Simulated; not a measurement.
The relaxed structure here is a generated cell of BP: the first start was made by placing the elements on the sites of a structure type, and the end was not matched to a known phase here, so it may be hypothetical. Known forms of BP include space group No. 216.

The end point of a relaxation of BP. Space group P4₂/mnm (No. 136). These are r2SCAN (plane waves to 500 eV, PAW, scalar-relativistic) values and carry that method's errors.

```xyz
8
Lattice="4.2722 0.0000 0.0000 0.0000 4.2722 0.0000 0.0000 0.0000 5.1766" Properties=species:S:1:pos:R:3 pbc="T T T"
B      0.6273     3.6450     0.0000
B      3.6450     0.6273     0.0000
B      2.7634     2.7634     2.5883
B      1.5088     1.5088     2.5883
P      2.1361     0.0000     1.2942
P      0.0000     2.1361     1.2942
P      2.1361     0.0000     3.8825
P      0.0000     2.1361     3.8825
```

```yaml
volume_per_atom: 11.81 Å³
band_gap: no gap (metallic)
Density of states at the Fermi level: about 0.26 states/eV/atom (0.05 eV Fermi–Dirac broadening, 11×11×9 k-mesh)
shortest_distances: B–B 1.77 Å; B–P 2.08 Å; P–P 2.59 Å
k-mesh: 11×11×9
```

Band energies at high-symmetry points (eV from the Fermi level; labels of this space group; no spin-orbit coupling), from −5 eV up to 4.0 eV:

```json
[
 {"point": "Γ", "energies": "-4.75 -4.75 -4.31 -4.31 -4.31 -2.15 0.46 0.46 1.36 1.53 1.53"},
 {"point": "X", "energies": "-3.43 -3.43 -2.75 -2.75 -1.91 -1.91 1.13 1.13 2.45 2.45 3.12 3.12"},
 {"point": "M", "energies": "-4.50 -4.50 -2.08 -2.08 2.69 2.69 2.79 2.79 3.01 3.01"},
 {"point": "Z", "energies": "-4.23 -4.23 -3.02 -3.02 -0.99 -0.99 -0.21 -0.21 2.20 2.20 3.29 3.29"},
 {"point": "R", "energies": "-3.57 -3.57 -2.20 -2.20 -0.08 -0.08"},
 {"point": "A", "energies": "-4.13 -4.13 -2.54 -2.54 -2.04 -2.04 -1.83 -1.83 1.67 1.67 2.16 2.16"}
]
```

No spin polarisation in the result.

The run could not lose the symmetry of its start: the end is stationary, and may be a saddle point rather than a minimum.

It was reached from a disturbed copy of a P4₂/mmc (No. 131) cell, against which it lies -0.21 eV/atom.
